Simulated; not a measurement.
Au:
```xyz
1
Lattice="2.7409 0.0000 0.0000 -1.3704 2.3737 0.0000 0.0000 0.0000 26.0000" Properties=species:S:1:pos:R:3 pbc="T T F"
Au     0.0000     0.0000    13.0000
```
Free-standing layer in the xy plane with vacuum along z and no interaction between images.

In-plane strain on the PBE-relaxed layer, atoms relaxed; the unnamed program at the PBE level (PAW). Strained cells keep their symmetry and size, so buckling under compression is not allowed; words on stability below refer to the unstrained layer.

| strain x / y (%) | ΔE (meV/atom) | tension xx (N/m) | tension yy (N/m) | work function (eV) |
|---|---|---|---|---|
| -4 / -4 | 107.7 | -7.60 | -7.60 | 5.20 |
| -2 / -2 | 24.3 | -3.21 | -3.21 | 5.37 |
| -1 / 0 | 1.9 | -0.98 | -0.45 | 5.47 |
| 0 / 0 | 0.0 | 0.00 | 0.00 | 5.50 |
| 1 / 0 | 1.8 | 0.86 | 0.44 | 5.53 |
| 2 / 2 | 20.1 | 2.31 | 2.31 | 5.60 |
| 4 / 4 | 73.4 | 3.96 | 3.96 | 5.69 |

Space group P6/mmm (flat triangular-type). The layer was typed in or built on a layer type; whether it exists free-standing was not checked. It is flat by the symmetry kept. The PBE relaxation kept the symmetry of its start; whether a distortion lowers the energy is not shown. Spin–orbit coupling is left out wherever it is not named.

Potentials: the later of the program's two PAW sets.
